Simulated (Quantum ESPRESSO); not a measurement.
```
Na2CO3
1.0
    5.21057     0.00000     0.00000
   -2.60529     4.51249     0.00000
    0.00000     0.00000     6.07266
Na C O
4 2 6
Direct
  0.33333   0.66667   0.25000
  0.66667   0.33333   0.75000
  0.00000   0.00000   0.50000
  0.00000   0.00000   0.00000
  0.66667   0.33333   0.25000
  0.33333   0.66667   0.75000
  0.80964   0.61927   0.25000
  0.19036   0.38073   0.75000
  0.19036   0.80964   0.75000
  0.80964   0.19036   0.25000
  0.38073   0.19036   0.25000
  0.61927   0.80964   0.75000
```
The geometry is a computed Materials Project entry, not a measured one. It is Na2CO3 in P6₃/mmc; whether this form has been observed was not checked. Stability against distortions was not tested.

A lattice sum over point charges, one formal value an element (Na +1, C +4, O -2), with no Sternheimer factor, costs far less than a self-consistent run. Taken along the main axis of each site's self-consistent tensor, it gives:

| site | V along that axis, point charges (a.u.) |
|---|---|
| Na1 (atoms 1, 2) | 0.050 |
| Na2 (atoms 3, 4) | -0.049 |
| C (atoms 5, 6) | 0.409 |

**Question.** How do the values of the PAW reconstruction of the field gradient on a scalar-relativistic PBE ground state (a modified build of Quantum ESPRESSO, JTH datasets) compare?

**Answer.** 
| site | Vzz, PAW (a.u.) | PAW over point charges |
|---|---|---|
| Na1 | 0.210 | 4.2 |
| Na2 | -0.045 | 0.9 |
| C | 0.376 | 0.9 |
  Cores are frozen. Against all-electron runs on small test molecules, this scheme's |Vzz| missed by +9 % on C, −2 to +6 % on O. Na had no test against all-electron runs. Where η passes 0.9 the sign of Vzz means little.
